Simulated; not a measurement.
The relaxed structure here is a generated cell of WSe2: the first start was made by placing the elements on the sites of a structure type, and the end was not matched to a known phase here, so it may be hypothetical. Known forms of WSe2 include space group No. 194.

One stationary structure of WSe2. Space group P-62m (No. 189). Level of theory: PBEsol (plane waves to 420 eV, PAW, scalar-relativistic).

```cif
data_Se6W3
_chemical_formula_sum 'Se6 W3'
_space_group_name_H-M_alt 'P-62m'
_space_group_IT_number 189
_space_group_name_Hall 'P -6 -2'
_cell_length_a 7.33828
_cell_length_b 7.33828
_cell_length_c 3.24818
_cell_angle_alpha 90.000
_cell_angle_beta 90.000
_cell_angle_gamma 120.000
loop_
_atom_site_label
_atom_site_type_symbol
_atom_site_symmetry_multiplicity
_atom_site_Wyckoff_symbol
_atom_site_fract_x
_atom_site_fract_y
_atom_site_fract_z
_atom_site_occupancy
Se1 Se 3 f 0.27787 0.27787 0.00000 1
Se2 Se 3 g 0.61039 0.61039 0.50000 1
W1 W 1 b 0.00000 0.00000 0.50000 1
W2 W 2 c 0.33333 0.66667 0.00000 1
```

```json
{
 "volume_per_atom": "16.83 Å³",
 "band_gap": "no gap (metallic)",
 "Density of states at the Fermi level": "about 0.95 states/eV/atom (0.05 eV Fermi–Dirac broadening, 8×8×14 k-mesh)",
 "shortest_distances": "Se–W 2.61 Å; Se–Se 2.93 Å; W–W 3.25 Å",
 "k-mesh": "8×8×14"
}
```

Band energies at high-symmetry points (eV from the Fermi level; labels of this space group; no spin-orbit coupling), from −5 eV up to 2.8 eV:

```
point                                                                                                                                                energies
-----  ------------------------------------------------------------------------------------------------------------------------------------------------------
Γ      -4.38 -4.29 -4.29 -3.80 -3.80 -3.51 -3.14 -3.14 -3.09 -2.97 -2.77 -2.77 -1.55 -1.55 -0.13 -0.13 0.13 0.13 0.46 0.46 0.84 1.09 1.86 2.62 2.62 2.67 2.67
M                 -4.15 -3.64 -3.61 -3.27 -3.05 -2.93 -2.52 -2.26 -1.86 -1.38 -1.32 -1.31 -0.42 -0.21 -0.13 0.39 0.97 1.16 1.48 1.99 2.08 2.12 2.26 2.42 2.66
K      -3.99 -3.99 -3.64 -3.64 -3.59 -3.36 -2.85 -2.14 -2.14 -1.50 -1.42 -1.42 -1.19 -1.19 -0.56 -0.11 0.82 0.82 1.40 1.40 1.41 2.41 2.41 2.56 2.58 2.58 2.78
A                                        -4.72 -4.72 -4.16 -4.16 -3.94 -3.94 -3.91 -3.57 -3.56 -3.56 -0.69 -0.69 0.42 0.42 1.90 2.12 2.12 2.35 2.41 2.41 2.53
L                                    -4.61 -4.13 -4.13 -4.06 -3.61 -3.34 -3.18 -1.87 -1.66 -0.20 -0.18 0.43 0.47 0.48 0.95 0.99 1.30 1.82 2.26 2.52 2.62 2.72
H                                      -4.64 -4.64 -4.10 -3.92 -3.27 -3.27 -2.54 -2.54 -2.24 0.38 0.38 0.42 0.42 0.42 1.27 1.73 1.75 1.75 1.78 1.91 1.91 2.09
```

No spin polarisation in the result. A magnetic state may lie lower.

The run could not lose the symmetry of its start, so the end can be a saddle point.
